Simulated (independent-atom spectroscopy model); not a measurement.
Simulated for a thin foil from relativistic binary-encounter-Bethe cross sections with tabulated yields, Coster-Kronig feeding and branching; no absorption or detector response. Only a fixed set of main lines is modelled (Kα, Kβ; from Sc Lℓ, Lη, Lα, Lβ1-4,6,15, Lγ1-3; from Gd Mα and Mβ, which are rough), and Siegbahn partners within 80 eV are merged at their weighted mean. Lines under 0.5 % are left out. Conditions: 200 keV beam, spectrum up to 10 keV.

Task: Every element of the compound shows at least one peak. Which elements are present, and in what ratio?

```
energy (keV)  relative intensity
       0.277                45.3
       1.740               100.0
       1.836                 2.8
```

In this model the signal per atom, relative to the largest, is 0.453 for the peak at 0.277, 1.00 for the peak at 1.740.

Result: SiC. Assignments: 0.277 C Kα1,2, 1.740 Si Kα1,2, 1.836 Si Kβ1,3. Intensity over signal per atom gives C 45.3/0.453 ≈ 100, Si 100.0/1.00 ≈ 100, in the ratio 1 : 1.
